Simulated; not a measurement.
Input file for the program:

Input:
```yaml
crystal:
  lattice:
    - [3.6803546662, 0.0, 0.0]
    - [-1.8401773331, 3.1872806358, 0.0]
    - [0.0, 0.0, 5.9334165268]
  atoms:
    - { symbol: Zr, position: [0.0, 0.0, 0.0] }
    - { symbol: S, position: [0.3333333333, 0.6666666667, 0.2424102165] }
    - { symbol: S, position: [0.6666666667, 0.3333333333, 0.7575897835] }
kpoints:
  mp_grid: { grid: [9, 9, 5] }
  band_path:
    path:
      - [[0.0, 0.0, 0.0], [0.5, 0.0, 0.0], [0.3333333333, 0.3333333333, 0.0], [0.0, 0.0, 0.0], [0.0, 0.0, 0.5], [0.5, 0.0, 0.5], [0.3333333333, 0.3333333333, 0.5], [0.0, 0.0, 0.5]]  # Γ-M-K-Γ-A-L-H-A
      - [[0.5, 0.0, 0.5], [0.5, 0.0, 0.0]]  # L-M
      - [[0.3333333333, 0.3333333333, 0.5], [0.3333333333, 0.3333333333, 0.0]]  # H-K
      - [VBM, CBM]
    npoints: 12
hamiltonian:
  xc: r2scan
  dispersion: d4
  pseudopotentials: { kind: paw }
scf:
  n_extra_bands: 8
  convergence: { dr2_threshold: 0.0000000001 }
  occupations: { method: fixed }
checkpoint: { write: static.run }
output:
  forces: true
  stress: true
  eigenvalues: true
  cutoff_correction: 700 eV
  dos:
    e_range: [-15.0, 12.0]
    de: 0.05
    nscf_kmesh: { grid: [13, 13, 7] }
    projected: { site_lists: { cell: [S, Zr] } }
```

Output (shortened):

```
Pseudopotential: Zr, paw, valence charge 12
Pseudopotential: S, paw, valence charge 6
Functional definition: r2SCAN
Crystal: 3 atoms, lattice volume = 69.601 Å³
Basis set: ecut = 500 eV, 1785 PW (Γ), exchange–correlation on 108×108×180 points (64 copies of the dense FFT grid, shifted against one another)
Bands: 20, of which v1, the nominal top of the filled ones, is band 12 counted from 1 (11 counted from 0)
Symmetry: 12 space group operations
Space group: P-3m1 (ITA 164), of the structure as read, at distance tolerance 4.1e-5 Å
k-points: 50 of 405
SCF iter   1: F=—  HF=-6012.318605 eV  |F-HF|=—  |Δ(HF+E_count)|=         —  Δρ=7.43e-3  dr2=7.63e-2  dr2_τ=3.54e-2  ethr=1.77e-3  ⟨swp⟩=5.0  Hψ=4647  notcnv=0  defer=297
preconditioner: auto → Resta (q_TF=auto, 2.285 Å⁻¹)
SCF iter   2: F=—  HF=-6012.339088 eV  |F-HF|=—  |Δ(HF+E_count)|=   2.05e-2  Δρ=3.42e-3  dr2=5.71e-3  dr2_τ=1.64e-3  ethr=3.18e-4  ⟨swp⟩=3.0  Hψ=2086  notcnv=0  defer=297
SCF iter   3: F=—  HF=-6012.339230 eV  |F-HF|=—  |Δ(HF+E_count)|=   1.41e-4  Δρ=1.42e-3  dr2=9.83e-4  dr2_τ=5.15e-5  ethr=2.38e-5  ⟨swp⟩=3.0  Hψ=1520  notcnv=0  defer=297
SCF iter   4: F=—  HF=-6012.339340 eV  |F-HF|=—  |Δ(HF+E_count)|=   1.10e-4  Δρ=1.71e-4  dr2=1.67e-5  dr2_τ=2.08e-6  ethr=4.10e-6  ⟨swp⟩=2.9  Hψ=1473  notcnv=0  defer=297
SCF iter   5: F=—  HF=-6012.339350 eV  |F-HF|=—  |Δ(HF+E_count)|=   1.07e-5  Δρ=3.47e-5  dr2=1.29e-6  dr2_τ=5.12e-8  ethr=6.98e-8  ⟨swp⟩=2.7  Hψ=1438  notcnv=0  defer=123
SCF iter   6: F=—  HF=-6012.339351 eV  |F-HF|=—  |Δ(HF+E_count)|=   2.04e-7  Δρ=9.41e-6  dr2=9.30e-8  dr2_τ=5.34e-9  ethr=5.36e-9  ⟨swp⟩=2.0  Hψ=1251  notcnv=0  defer=122
SCF iter   7: F=—  HF=-6012.339351 eV  |F-HF|=—  |Δ(HF+E_count)|=   5.45e-9  Δρ=2.08e-6  dr2=3.86e-9  dr2_τ=1.10e-10  ethr=3.87e-10  ⟨swp⟩=2.2  Hψ=1294  notcnv=0  defer=122
SCF iter   8: F=-6012.339351 eV  HF=-6012.339351 eV  |F-HF|=3.27e-11  |Δ(HF+E_count)|=   1.50e-9  Δρ=2.78e-7  dr2=5.94e-11  dr2_τ=3.25e-12  ethr=1.00e-12  ⟨swp⟩=9.0  Hψ=6351  notcnv=0
SCF 1 converged in 8 iterations: F = -6012.339351 eV  dr2 = 5.94e-11
NSCF: frozen V_eff on 34 k-points
NSCF: frozen V_eff on 34 k-points
NSCF: frozen V_eff on 34 k-points
NSCF: frozen V_eff on 34 k-points
NSCF: frozen V_eff on 15 k-points
NSCF: frozen V_eff on 8 k-points
NSCF: frozen V_eff on 20 k-points
NSCF: frozen V_eff on 11 k-points
NSCF: frozen V_eff on 26 k-points
NSCF: frozen V_eff on 7 k-points
NSCF: frozen V_eff on 10 k-points
NSCF: frozen V_eff on 7 k-points
NSCF: frozen V_eff on 19 k-points
NSCF: frozen V_eff on 124 k-points
NSCF: frozen V_eff on 126 k-points
SCF converged after 8 iterations
Free energy (F): -6012.339351 eV
Harris-Foulkes:  -6012.339351 eV  (|F-HF|=3.27e-11)
Internal energy: -6012.339351 eV  (E = F + TS)
E sigma→0 (E₀):  -6012.339351 eV
Estimated correction to a cutoff of 700 eV: -0.004862 eV
Fermi energy:    6.592203 eV
--- Per-component energies (eV) ---
  E_band       = -188.703196
  E_kinetic    = 545.375847
  E_local      = -1332.035427  (includes V_loc(G=0)·N_el)
  E_nonlocal   = 133.528136
  E_hartree    = 467.060895
  E_xc         = -340.278714
  E_vxc        = -401.162352  (∫ρ·V_xc dr)
  E_paw        = -4188.987152  (= ΣΔE_a)
  E_vpaw       = -89.720470  (= ΣTr[D̂ρ^β])
  E_aug_tail   = 0.000011  (compensation charges beyond the density's cutoff)
  E_vtau       = 21.189238  (kinetic-family band-sum trace: ∫τ·v_τ [+ j·A + Jᵃ·Aᵃ] dr)
  E_ewald      = -1296.321201
  E_disp       = -0.297471  (pairwise vdW)
  E_core_change = -0.384275  (= ΣΔE_core)
  E_smearing   =  0.000000  (= −TS)
  E_closure    =  0.000000  (closes the sum)
  Σ components = -6012.339351   (vs F -6012.339351, Δ=0.00e0)
  [band-id]    e_kinetic+e_local+e_nonlocal+2·e_hartree+e_vxc+e_vpaw+e_augmentation_tail+e_vtau = -188.703225   (vs E_band -188.703196, Δ=-2.84e-5)
--- Forces (eV/Å), atoms counted from 1 ---
  atom   1  Zr     0.00000000     0.00000000     0.00000000
  atom   2  S      0.00000000     0.00000000    -0.00019297
  atom   3  S      0.00000000     0.00000000     0.00019297
  max |Σ_I F_I| component: 1.85e-17 eV/Å
--- Stress (GPa, compression-positive) ---
        0.000204       0.000000       0.000000
        0.000000       0.000204       0.000000
        0.000000       0.000000       0.001068
  P = ⅓ Tr σ = 0.0005 GPa (0.005 kbar)
--- Band table (eV; the first three rows and the last of 50) ---
  k-point 0: bands = ["-44.0973", "-21.4480", "-21.2956", "-21.2956", "-6.6459", "-5.1304", "2.1501", "3.6284", "3.6284", "6.4325", "6.4325", "6.5652", "8.4415", "8.4415", "9.3311", "11.8520", "11.8520", "12.9815", "13.1724", "16.6599"]
  k-point 1: bands = ["-44.0973", "-21.4481", "-21.2956", "-21.2956", "-6.5773", "-5.2424", "2.4282", "3.6406", "3.6406", "6.0085", "6.3890", "6.3890", "8.4304", "8.4304", "9.5123", "11.9693", "11.9693", "13.0911", "13.6697", "16.7490"]
  k-point 2: bands = ["-44.0973", "-21.4485", "-21.2956", "-21.2956", "-6.4383", "-5.4490", "3.0588", "3.6610", "3.6610", "5.0456", "6.3198", "6.3198", "8.4119", "8.4119", "9.6825", "12.1706", "12.1706", "13.3800", "14.6657", "16.7875"]
  k-point 49: bands = ["-44.0756", "-21.4774", "-21.4774", "-21.3796", "-5.3388", "-5.3388", "3.0251", "3.0251", "3.3992", "4.6231", "4.7088", "4.7088", "9.1979", "9.8524", "9.8524", "12.3818", "12.3818", "15.2244", "15.9117", "15.9117"]
```

Cost: around 50 core-seconds (rough) on shared cores.

The cell was relaxed with r²SCAN+D4 under the symmetry of its start. No spin polarisation was allowed. Spin–orbit coupling is left out wherever it is not named.

Potentials: the later of the program's two PAW sets.

The program is a plane-wave DFT code.
